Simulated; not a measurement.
**Competing defect configurations in rocksalt SnTe, charge 0**

Calculated with an electronic-structure code (density functional theory, PAW, plane waves); no spin–orbit coupling unless a column names it. Supercell Te32Sn30Ca2, charge 0, a = 12.569 Å, b = 12.569 Å, c = 12.569 Å, α = 90.00°, β = 90.00°, γ = 90.00°, the single k point (¼, ¼, ¼) without its symmetry partners. All starts hold the same atoms, so total energies compare directly. Each was relaxed with PBEsol in a fixed cell.

Starts (places in fractions of the cell):
- start 1: Ca started on a Sn site and Ca started on a Sn site, 4.44 Å apart on the ideal sites at (0.500, 0.500, 0.500; 0.250, 0.250, 0.500)
- start 2: Ca started on a Sn site and Ca started on a Sn site, 10.89 Å apart on the ideal sites at (0.500, 0.500, 0.500; 0.000, 0.000, 0.000)
- start 3: Ca started on a Sn site and Ca started on a Sn site, 6.28 Å apart on the ideal sites at (0.500, 0.500, 0.500; 0.000, 0.500, 0.500)
- start 4: Ca started on a Sn site and Ca started on a Sn site, 7.70 Å apart on the ideal sites at (0.500, 0.500, 0.500; 0.250, 0.250, 0.000)

Problem. Which start is likely to end lowest, and by about how much?

Solution. PBEsol: start 3, by 0.07 eV over the next.

```
  start  PBEsol energy above the lowest (eV)  moment (μB; PBEsol)        nearest atoms at the end (Å)
start 1                                 0.10          0 (no spin)  Te 3.13, Te 3.13, Te 3.13, Te 3.13
start 2                                 0.11          0 (no spin)  Te 3.13, Te 3.13, Te 3.13, Te 3.13
start 3                                 0.00          0 (no spin)  Te 3.13, Te 3.13, Te 3.13, Te 3.13
start 4                                 0.07          0 (no spin)  Te 3.12, Te 3.13, Te 3.13, Te 3.13
```

By PBEsol the Boltzmann weight of the second against the lowest is about 0.4 at 1000 K, before site counts and vibrations. In start 3 the two lie half a cell apart, so each meets a partner on both sides. By PBEsol, against the pair started farthest apart (start 2), the nearest (start 1) lies 0.01 eV lower, and the lowest (start 3) binds by 0.11 eV; the far pair isn't yet free of its partner and images.

Nearest atoms count from the first placed atom, else from the first vacant site. Each end is a point of small forces, not tested as a minimum, and a lower structure may exist that no start reached.

Time and hardware: 4 timed runs behind this (inputs of 64 atoms) took 7.5 to 14 s of wall time each, on one NVIDIA H100 GPU, with 4 threads of AMD EPYC 7R13. Launch command of the longest: `dft run in.yaml --threads 4 --pin off --max-ram 61750MiB --runs-dir r --events-out ev --progress --plain --backend cuda --devices 0, --max-vram 37GiB`. The hosts were shared with other jobs. The program was a development build.
